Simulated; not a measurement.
Input:

Input:
```yaml
crystal:
  lattice:
    - [-1.2500734536, 1.2500734536, 1.2500734536]
    - [1.2500734536, -1.2500734536, 1.2500734536]
    - [1.2500734536, 1.2500734536, -1.2500734536]
  atoms:
    - { symbol: Be, position: [0.0, 0.0, 0.0] }
kpoints:
  mp_grid: { grid: [23, 23, 23] }
hamiltonian:
  xc: r2scan
  pseudopotentials: { kind: paw }
scf:
  occupations: { method: gaussian, width: 0.1 }
relax:
  f_tol: 0.002
  max_steps: 60
  cell: { stress_tol: 0.03 }
output: { eigenvalues: true }
```

Output (shortened):

```
Pseudopotential: Be, paw, valence charge 2
Functional definition: r2SCAN
Crystal: 1 atoms, lattice volume = 7.814 Å³
Basis set: ecut = 500 eV, 201 PW (Γ), exchange–correlation on 64×64×64 points (64 copies of the dense FFT grid, shifted against one another)
Bands: 5, of which v1, the nominal top of the filled ones, is band 1 counted from 1 (0 counted from 0)
Symmetry: 48 space group operations
Space group: Im-3m (ITA 229), of the structure as read, at distance tolerance 2.0e-5 Å
k-points: 364 of 12167
SCF iter   1: F=—  HF=-93.231616 eV  |F-HF|=—  |Δ(HF+E_count)|=         —  Δρ=3.70e-3  dr2=7.47e-4  dr2_τ=3.02e-2  ethr=1.77e-3  ⟨swp⟩=4.9  Hψ=17536  notcnv=0
preconditioner: auto → none
SCF iter   2: F=—  HF=-93.236832 eV  |F-HF|=—  |Δ(HF+E_count)|=   5.22e-3  Δρ=2.81e-3  dr2=4.26e-4  dr2_τ=2.19e-6  ethr=3.74e-5  ⟨swp⟩=2.0  Hψ=6552  notcnv=0
SCF iter   3: F=—  HF=-93.236833 eV  |F-HF|=—  |Δ(HF+E_count)|=   1.57e-6  Δρ=1.06e-3  dr2=5.68e-5  dr2_τ=4.70e-6  ethr=2.13e-5  ⟨swp⟩=1.0  Hψ=1932  notcnv=0
SCF iter   4: F=—  HF=-93.236832 eV  |F-HF|=—  |Δ(HF+E_count)|=   1.39e-6  Δρ=5.01e-4  dr2=1.27e-5  dr2_τ=1.54e-7  ethr=2.84e-6  ⟨swp⟩=1.0  Hψ=1932  notcnv=0
SCF iter   5: F=—  HF=-93.236832 eV  |F-HF|=—  |Δ(HF+E_count)|=   1.23e-8  Δρ=8.16e-5  dr2=3.35e-7  dr2_τ=2.49e-9  ethr=6.33e-7  ⟨swp⟩=1.0  Hψ=1932  notcnv=0
SCF iter   6: F=-93.236832 eV  HF=-93.236832 eV  |F-HF|=4.89e-11  |Δ(HF+E_count)|=   3.85e-9  Δρ=7.34e-6  dr2=2.67e-9  dr2_τ=2.63e-11  ethr=5.00e-9  ⟨swp⟩=4.0  Hψ=8496  notcnv=0
SCF 1 converged in 6 iterations: F = -93.236832 eV  dr2 = 2.67e-9
relax step   1: F+E_penalty+E_count = -93.23683194 eV  Δ(F+E_penalty+E_count) = +0.000e0 eV  max|allowed force component| = 0.000e0 eV/Å  Δτ_max = 0.0000 Å  P = +0.034 GPa  Ω = 7.814 Å³  (6 SCF iters, dr2 threshold 1.00e-7 eV, accepted)
Crystal: 1 atoms, lattice volume = 7.815 Å³
iter 1 solved again at ethr=1.12e-10 eV; its pass at ethr=3.10e-3 eV (dr2=2.24e-9 eV) is discarded
SCF iter   1: F=—  HF=-93.236832 eV  |F-HF|=—  |Δ(HF+E_count)|=         —  Δρ=6.46e-6  dr2=2.27e-9  dr2_τ=2.87e-9  ethr=1.12e-10  ⟨swp⟩=1.3  Hψ=18822  notcnv=0
preconditioner: auto → none
SCF iter   2: F=-93.236832 eV  HF=-93.236832 eV  |F-HF|=1.91e-11  |Δ(HF+E_count)|=   2.25e-9  Δρ=3.58e-6  dr2=6.98e-10  dr2_τ=2.07e-11  ethr=1.12e-10  ⟨swp⟩=1.9  Hψ=5088  notcnv=0
SCF 2 converged in 2 iterations: F = -93.236832 eV  dr2 = 6.98e-10
relax step   2: F+E_penalty+E_count = -93.23683211 eV  Δ(F+E_penalty+E_count) = -1.652e-7 eV  max|allowed force component| = 0.000e0 eV/Å  Δτ_max = 0.0000 Å  P = +0.016 GPa  Ω = 7.815 Å³  energy of the carried Pulay correction = -7.461e-9 eV  (2 SCF iters, …
Crystal: 1 atoms, lattice volume = 7.815 Å³
iter 1 solved again at ethr=2.24e-9 eV; its pass at ethr=3.10e-3 eV (dr2=4.48e-8 eV) is discarded
SCF iter   1: F=—  HF=-93.236832 eV  |F-HF|=—  |Δ(HF+E_count)|=         —  Δρ=3.57e-6  dr2=6.95e-10  dr2_τ=2.07e-11  ethr=2.24e-9  ⟨swp⟩=3.2  Hψ=23799  notcnv=0
preconditioner: auto → none
SCF iter   2: F=—  HF=-93.236832 eV  |F-HF|=—  |Δ(HF+E_count)|=  6.35e-11  Δρ=1.73e-6  dr2=1.63e-10  dr2_τ=5.93e-12  ethr=3.48e-11  ⟨swp⟩=1.0  Hψ=1821  notcnv=0
SCF iter   3: F=-93.236832 eV  HF=-93.236832 eV  |F-HF|=2.84e-14  |Δ(HF+E_count)|=  3.03e-12  Δρ=9.93e-9  dr2=4.20e-15  dr2_τ=4.26e-16  ethr=1.00e-12  ⟨swp⟩=3.8  Hψ=5459  notcnv=0
SCF 3 converged in 3 iterations: F = -93.236832 eV  dr2 = 4.20e-15
relax step   3: F+E_penalty+E_count = -93.23683211 eV  Δ(F+E_penalty+E_count) = -1.089e-11 eV  max|allowed force component| = 0.000e0 eV/Å  Δτ_max = 0.0000 Å  P = +0.016 GPa  Ω = 7.815 Å³  stress off target by 1.56e-2 GPa  SCF on the basis re-selected at this …
basis re-selected at this cell: Δ(F+E_penalty+E_count) = -1.089e-11 eV, ΔP = +0.000 GPa vs the last step
SCF converged after 3 iterations
Stability not checked: this state was not tested for a lower state beside it, because too few of the mixer's solves of this state at the end of the SCF gave a …
Free energy (F): -93.236832 eV
Harris-Foulkes:  -93.236832 eV  (|F-HF|=2.84e-14)
Internal energy: -93.235881 eV  (E = F + TS)
E sigma→0 (E₀):  -93.236357 eV
Entropy (-TS):   -0.000951 eV (-0.951 meV/atom)
Fermi energy:    9.285567 eV
--- Per-component energies (eV) ---
  E_band       = 5.824421
  E_kinetic    = 21.151318
  E_local      = 3.351236  (includes V_loc(G=0)·N_el)
  E_nonlocal   = 4.089257
  E_hartree    = 0.027904
  E_xc         = -19.035646
  E_vxc        = -22.388465  (∫ρ·V_xc dr)
  E_paw        = -60.889458  (= ΣΔE_a)
  E_vpaw       = -1.313248  (= ΣTr[D̂ρ^β])
  E_aug_tail   =  0.000000  (compensation charges beyond the density's cutoff)
  E_vtau       = 0.878515  (kinetic-family band-sum trace: ∫τ·v_τ [+ j·A + Jᵃ·Aᵃ] dr)
  E_ewald      = -41.918465
  E_core_change = -0.012027  (= ΣΔE_core)
  E_smearing   = -0.000951  (= −TS)
  E_closure    = 0.000000  (closes the sum)
  Σ components = -93.236832   (vs F -93.236832, Δ=0.00e0)
  [band-id]    e_kinetic+e_local+e_nonlocal+2·e_hartree+e_vxc+e_vpaw+e_augmentation_tail+e_vtau = 5.824421   (vs E_band 5.824421, Δ=-8.77e-8)
--- Forces (eV/Å), atoms counted from 1 ---
  atom   1  Be     0.00000000     0.00000000     0.00000000
  max |Σ_I F_I| component: 0.0 eV/Å
--- Stress (GPa, compression-positive) ---
        0.015603       0.000000       0.000000
        0.000000       0.015603       0.000000
        0.000000       0.000000       0.015603
  P = ⅓ Tr σ = 0.0156 GPa (0.156 kbar)
--- Band table (eV; the first three rows and the last of 364) ---
  k-point 0: bands = ["-3.9617", "30.4366", "30.4366", "30.4366", "41.4939"]
  k-point 1: bands = ["-3.8898", "30.0586", "30.1214", "30.3461", "40.5737"]
  k-point 2: bands = ["-3.6741", "28.8978", "29.3162", "30.0791", "38.6967"]
  k-point 363: bands = ["13.1556", "13.6898", "13.6898", "19.3836", "19.8916"]
--- Relaxed structure (2 steps of the walk, 2 accepted, 1 SCFs on fresh bases) ---
  F+E_penalty+E_count = -93.23683211 eV   max|allowed force component| = 0.000e0 eV/Å   (the final SCF, on the basis selected at the relaxed cell)
  cell:  # Å, volume = 7.8150 Å³
    - [-1.2501333582525256, 1.2501333582525256, 1.2501333582525256]
    - [1.2501333582525256, -1.2501333582525256, 1.2501333582525256]
    - [1.2501333582525256, 1.2501333582525256, -1.2501333582525256]
  atoms:
    - { symbol: Be, position: [0.0, 0.0, 0.0] }
```

Cost: very roughly 12 core-seconds on shared cores.

The first step of the workflow began from a Materials Project structure, measured or hypothetical; the Crystallography Open Database copy checked does not list it. It is not the phase usual at ambient conditions (space group No. 194). Symmetry was held in the r²SCAN relaxation; its stability against distortions is not shown here.

Potentials: the later of the program's two PAW sets.

The program is a plane-wave DFT code.
